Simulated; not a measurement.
Ge$_{2}$Sb$_{2}$Te$_{5}$:
```xyz
9
Lattice="4.2880 0.0000 0.0000 -2.1440 3.7135 0.0000 0.0000 0.0000 55.0000" Properties=species:S:1:pos:R:3 pbc="T T F"
Ge     2.1440     1.2378    25.7634
Sb     0.0000     0.0000    22.0297
Te     0.0000     0.0000    27.5000
Te     0.0000     2.4757    24.0685
Te     2.1440     1.2378    20.3262
Ge     0.0000     2.4757    29.2366
Sb     0.0000     0.0000    32.9703
Te     2.1440     1.2378    30.9315
Te     0.0000     2.4757    34.6738
```
Free-standing layer in the xy plane with vacuum along z and no interaction between images.

Relaxed with PBE. Special points in fractions of this cell's reciprocal vectors: Γ (0.000, 0.000, 0.000); M (0.500, 0.000, 0.000); K (0.333, 0.333, 0.000).

Task: List the band energies nearest the valence-band maximum at these points for the unnamed program at the PBE with spin–orbit coupling level (PAW).

Result: In eV from the valence-band maximum; about four levels below and three above (degenerate sets whole), none deeper than 8.9 eV; points with the same levels are listed once.

| k | below | above |
|---|---|---|
| Γ | -0.43 -0.43 -0.15 -0.15 | 0.52 0.52 0.78 0.78 |
| M | -0.81 -0.81 -0.41 -0.41 | 0.87 0.87 1.29 1.29 |
| K | -0.65 -0.65 -0.51 -0.51 | 1.42 1.42 1.47 1.47 |

Space group P-3m1. The layer was taken from the Materials Project entry mp-1224375; whether it exists free-standing was not checked. The cell was relaxed with PBE under the symmetry of its start; whether a distortion lowers the energy is not shown.

Potentials: the later of the program's two PAW sets.
